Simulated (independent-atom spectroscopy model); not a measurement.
## X-ray reflectivity of WS₂ / LiF / Au / WSe₂ / Si

Simulated: specular X-ray reflectivity by Parratt recursion with Névot-Croce roughness and Henke factors; no beam divergence or background; θ is the grazing angle of incidence, not 2θ. Photon energy 8047.8 eV; layers from the top.

| layer | density (g/cm³) | thickness (nm) | roughness of its top (nm) |
| --- | --- | --- | --- |
| WS₂ | 6.74 | 1.76 | 0.59 |
| LiF | 2.28 | 2.66 | 0.59 |
| Au | 17.76 | 1.78 | 0.59 |
| WSe₂ | 9.19 | 1.92 | 0.53 |
| Si | 2.33 | substrate | 0.26 |

```
θ (°)  log₁₀ R
  0.1    -0.02
 0.15    -0.03
  0.2    -0.04
 0.25    -0.11
  0.3    -0.20
 0.35    -0.32
  0.4    -0.48
 0.45    -0.69
  0.5    -0.93
 0.55    -1.18
  0.6    -1.37
 0.65    -1.47
  0.7    -1.51
 0.75    -1.53
  0.8    -1.57
 0.85    -1.63
  0.9    -1.72
 0.95    -1.84
    1    -1.97
 1.05    -2.14
  1.1    -2.31
 1.15    -2.50
  1.2    -2.69
 1.25    -2.87
  1.3    -3.04
 1.35    -3.20
  1.4    -3.36
 1.45    -3.53
  1.5    -3.69
 1.55    -3.82
  1.6    -3.86
 1.65    -3.82
  1.7    -3.75
 1.75    -3.69
  1.8    -3.65
 1.85    -3.66
  1.9    -3.69
 1.95    -3.77
    2    -3.88
 2.05    -4.02
  2.1    -4.20
 2.15    -4.41
  2.2    -4.65
 2.25    -4.87
  2.3    -5.03
 2.35    -5.10
  2.4    -5.11
 2.45    -5.12
  2.5    -5.14
 2.55    -5.19
```

The reflectivity stays below one half from 0.35° on. Away from its ends the grid shows 1 minimum deeper than 0.02 in log₁₀ R, and log₁₀ R is -5.2 at 2.55°.
